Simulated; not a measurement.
Method: DFT PBE, scalar-relativistic, plane waves, PAW. Settings: cutoff 420 eV, Γ-centred meshes spaced at most about 0.3 Å⁻¹ (2π included), Gaussian smearing. No spin polarisation.

Formation energies are uncorrected and refer to the elements' standard structures at the same level. The references include grey tin.

Temperature and zero-point effects are left out. No dispersion correction is applied, so the spacing and binding between layers, chains or molecules are poorly described (SnPb2Se3 Cmcm, SnSe Pnma). These runs have no spin–orbit coupling, which can matter for Pb. Kohn–Sham gaps at this level usually fall short of measured ones. The missing spin–orbit coupling can work the other way here. The reference form of Se is held partly by dispersion forces, which this level lacks.

The competitors are the elements and 6 reference phases of this chemical system (from databases or known types: PbSe, Sn3Pb, SnPb, SnPb3, SnSe, SnSe2), relaxed at the same level; other known phases may be missing.

**Question.** Suggest a crystal containing Sn, Pb and Se that lies within 0.1 eV/atom of the hull of database phases or under it, with a gap near 0.8 eV.

**Answer.** SnPb2Se3, space group Cmcm (No. 63), at -0.486 eV/atom against the elements, with a gap of 0.84 eV on its mesh. Sn is surrounded by 1 Se at 2.72 Å and 4 Se at 3.06 Å; around Pb lie 1 Se at 2.85 Å and 4 Se at 3.10–3.12 Å; Se on a site of symmetry m has 1 Pb at 2.85 Å, 2 Sn at 3.06 Å and 2 Pb at 3.12 Å; Se on a site of symmetry m2m is surrounded by 1 Sn at 2.72 Å and 4 Pb at 3.10 Å.

```
CELL_PARAMETERS angstrom
2.16192 -6.14776 0.00000
2.16192 6.14776 0.00000
0.00000 0.00000 13.26491
ATOMIC_POSITIONS crystal
Sn 0.13285 0.86715 0.25000
Sn 0.86715 0.13285 0.75000
Pb 0.13213 0.86787 0.58278
Pb 0.13213 0.86787 0.91722
Pb 0.86787 0.13213 0.41722
Pb 0.86787 0.13213 0.08278
Se 0.36376 0.63624 0.58720
Se 0.36376 0.63624 0.91280
Se 0.35436 0.64564 0.25000
Se 0.63624 0.36376 0.41280
Se 0.64564 0.35436 0.75000
Se 0.63624 0.36376 0.08720
```

The lowest competing mixture:

```csv
phase,space group,source,share of atoms,ΔE_f (eV/atom)
PbSe,Fm-3m (No. 225),Materials Project,0.6667,-0.565
SnSe,Pnma (No. 62),Materials Project,0.3333,-0.438
```

The candidate lies 37 meV/atom above it. The candidate matches no cell in the subsets of the Crystallography Open Database and the Materials Project at hand. That margin is within the range where metastable phases are often made. Whether it is a true minimum wasn't tested by phonons. Other answers may fit too; this one was computed.
